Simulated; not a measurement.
With the unnamed program at the r²SCAN+D4 level (PAW), HfBrN in the orthorhombic phase (Pmmn; Hf on 2b, Br on 2a, N on 2a) relaxes to a = 3.562 Å, b = 4.102 Å, c = 8.781 Å. Br has 2 nearest neighbours from 2.73 Å (bent). Against the elements it lies at -186 kJ/mol of atoms, with no fitted shifts.

It is gapped at this level: 2.52 eV (smallest direct gap 2.52 eV). HSE06 on the same cell gives 3.23 eV. Gap from r²SCAN+D4 with spin–orbit coupling: 2.54 eV. The hole mass is 0.34, 0.52, 13 mₑ (principal values).

Bader charges are Hf +2.42, Br -0.66, N -1.76 e.

The workflow started from a Materials Project entry (that database holds measured and hypothetical structures alike); the Crystallography Open Database files this formula in space group No. 59, but the cells were not matched. Its standing as an ambient phase is unchecked. The r²SCAN+D4 relaxation kept the symmetry of its start; its stability against distortions is not shown here. No spin polarisation was allowed. The references are the lowest solids computed at this level, not always the standard phases (solids in place of the gases). Spin–orbit coupling is left out wherever it is not named.

Potentials: the later of the program's two PAW sets.
